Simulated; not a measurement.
Input:

Fe$_{13}$Ge$_{3}$:
```xyz
16
Lattice="5.7610 0.0000 0.0000 0.0000 5.7610 0.0000 0.0000 0.0000 5.7610" Properties=species:S:1:pos:R:3 pbc="T T T"
Fe     1.4646     1.4646     4.2964
Fe     4.2964     4.2964     1.4646
Fe     4.2964     1.4646     4.2964
Fe     1.4646     4.2964     1.4646
Fe     4.2964     4.2964     4.2964
Fe     1.4646     1.4646     1.4646
Fe     1.4646     4.2964     4.2964
Fe     4.2964     1.4646     1.4646
Fe     2.8805     0.0000     2.8805
Fe     0.0000     2.8805     2.8805
Fe     2.8805     2.8805     0.0000
Fe     2.8805     2.8805     2.8805
Fe     0.0000     0.0000     0.0000
Ge     2.8805     0.0000     0.0000
Ge     0.0000     2.8805     0.0000
Ge     0.0000     0.0000     2.8805
```
The run is spin-polarised, in the one order tried: ferromagnetic.

This is the r²SCAN-relaxed structure.

### Question
All from r²SCAN in a plane-wave PAW code, unless another level is named. Estimate the Bader charges.

### Answer
Fe +0.08 to +0.16, Ge -0.38 e.

Space group Pm-3m. The workflow started from a Materials Project entry (that database holds measured and hypothetical structures alike); the Crystallography Open Database copy checked does not list it. Its standing as an ambient phase is unchecked. The cell was relaxed with r²SCAN under the symmetry of its start; whether a distortion lowers the energy is not shown. Magnetic state: ferromagnetic, the only order run, not a proven ground state. Other orbital occupations within this spin state were not tried. For itinerant 3d metals, meta-GGAs of the SCAN family and hybrids are commonly reported to give too large moments.

Potentials: the later of the program's two PAW sets.
